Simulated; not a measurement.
Monolayer Ti3C2Cl2 (M3X2T2 MXene-type, P-3m1 in the vacuum cell, 7 atoms) under equal strain ε along x and y, atoms relaxed, DFT-r²SCAN+D4 with PAW potentials. Strained cells keep size and symmetry, so buckling is not allowed; words on stability below refer to the unstrained layer.

```tsv
ε (%)	tension xx (N/m)
-4	?
-2	-8.83
0	0.00
2	7.46
4	13.74
```

Q: Fit the shown tensions and predict the withheld one.

A: A parabola gives σ = -0.03 + 407.7ε + (-1594)ε² N/m, whose slope estimates C11 + C12. At ε = -0.04 that is -18.89 N/m. The run itself gave -19.08 N/m.

The layer was typed in or built on a layer type; whether it exists free-standing was not checked. Symmetry was held in the r²SCAN+D4 relaxation; whether a distortion lowers the energy is not shown. No spin polarisation was allowed.

Potentials: the later of the program's two PAW sets.
